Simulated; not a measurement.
## NaFeO2, first-principles data

NaFeO2:
```xyz
16
Lattice="5.4151 0.0000 0.0000 0.0000 5.6932 0.0000 0.0000 0.0000 7.1316" Properties=species:S:1:pos:R:3 pbc="T T T"
Na     2.8692     0.9997     0.9062
Na     2.5459     3.8463     6.2255
Na     0.1616     1.8470     2.6596
Na     5.2535     4.6936     4.4720
Fe     0.3155     1.8080     6.2559
Fe     5.0996     4.6546     0.8757
Fe     3.0230     1.0387     4.4415
Fe     2.3921     3.8853     2.6901
O      4.8087     1.2932     4.7624
O      0.6064     4.1398     2.3692
O      3.3140     4.4001     1.1966
O      2.1011     1.5535     5.9350
O      2.8692     4.8553     4.2238
O      2.5459     2.0087     2.9079
O      0.1617     3.6845     6.4737
O      5.2535     0.8380     0.6580
```
The run is spin-polarised; directions of the spins, atom by atom: 0 0 0 0 ↓ ↓ ↑ ↑ 0 0 0 0 ↑ ↑ ↓ ↓.

Space group P2_12_12_1 (No. 19); conventional cell a = 5.415 Å, b = 5.693 Å, c = 7.132 Å, α = β = γ = 90.00°.

Method: DFT-PBEsol with PAW potentials. Geometry: relaxed at this level of theory. Other levels are named where they apply.

Cell and energy:

- Volume per atom: 13.74 Å³
- Density: 3.35 g/cm³
- Formation energy from the elements (no fitted shifts): -1.40 eV/atom

Electronic structure:

- Band gap: 0.83 eV (smallest direct gap 0.85 eV)
- Valence-band maximum: off the standard path, at k = (0.479, 0.000, -0.500) in fractions of the reciprocal vectors
- Conduction-band minimum: off the standard path, at k = (-0.042, 0.000, 0.240) in fractions of the reciprocal vectors

Magnetism:

* **Magnetic order**: antiferromagnetic, with each Fe parallel to half of its Fe neighbours across oxygen and opposite to the other half
* **Net moment**: 0.00 μB per atom

Charges:

- Bader charges = Na +0.86, Fe +1.54, O -1.24 to -1.17 e

The workflow started from a Materials Project entry (that database holds measured and hypothetical structures alike); the Crystallography Open Database copy checked does not list it. COD files the formula under space group No. 33. Its standing as an ambient phase is unchecked. The PBEsol relaxation kept the symmetry of its start, as lowered by the spin order; whether a distortion lowers the energy is not shown. Spin order of the final state: antiferromagnetic, chosen from 3 collinear starts compared on coarse meshes (ties went to the first, and starts can fall back to one state). The order with every Fe opposite to all its Fe neighbours across oxygen was not tried. Both antiferromagnetic orders tried lie below the ferromagnetic one, so it probably lies lower still, and the gap and formation energy given here are those of a likely excited spin order. The program gave a warning on the electronic state, which may not be the lowest. No Hubbard U is applied. Point labels and valley counts follow the cell and symmetry of the run, lower than the named group. The references are the lowest solids computed at this level, not always the standard phases (solids in place of the gases).

Potentials: the later of the program's two PAW sets.
